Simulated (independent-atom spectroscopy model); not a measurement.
Calculated: angle-resolved photoelectron peak ratio of a uniform film on a substrate, with effective attenuation lengths from TPP-2M inelastic mean free paths (nominal band gaps) corrected for elastic scattering by the single-scattering albedo, Dirac-Hartree-Slater cross sections, magic-angle geometry in the dipole approximation. Angles are from the surface normal. Film Ag (10.23 g/cm³) on Si (2.33 g/cm³), photon energy 1486.7 eV, peaks Ag 3d5/2 (film) and Si 2s (substrate).

Attenuation lengths: 1.27 nm for the film peak in the film, 1.47 nm for the substrate peak in the film and 2.75 nm in the substrate.

Problem. The model is R = R∞·[1 − exp(−d/(L_f cos θ))]/exp(−d/(L_s cos θ)), with L_f and L_s the lengths of the film and substrate peaks in the film, and R∞ = 5.782 the ratio of the two bulk signals. How thick is the film?

| emission angle (°) | film/substrate ratio |
| --- | --- |
| 0 | 90.4 |
| 10 | 94.6 |
| 20 | 109 |
| 30 | 141 |
| 40 | 217 |
| 45 | 296 |

Solution. d = 4.1 nm. At normal emission 1 − exp(−d/L_f) = 0.961 and exp(−d/L_s) = 0.0615, which gives R ≈ 90.4.
